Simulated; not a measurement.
In the unnamed program at the PBE level (PAW), NbRu in the L1₀ or tetragonal B2 structure (P4/mmm) relaxes to a = 3.058 Å, c = 3.418 Å. Its formation energy from the elements is -0.19 eV/atom, with no fitted shifts.

Electronic character: metallic (no gap).

The first step of the workflow began from a Materials Project structure, measured or hypothetical; the Crystallography Open Database files this formula in space group No. 123, but the cells were not matched. Its standing as an ambient phase is unchecked. The PBE relaxation kept the symmetry of its start; whether a distortion lowers the energy is not shown. No spin polarisation was allowed. Axis ratios of metals converge slowly with the k-mesh, so a and c are less sure than the volume. The references are the lowest solids computed at this level, not always the standard phases. Spin–orbit coupling is left out wherever it is not named.

Potentials: the later of the program's two PAW sets.
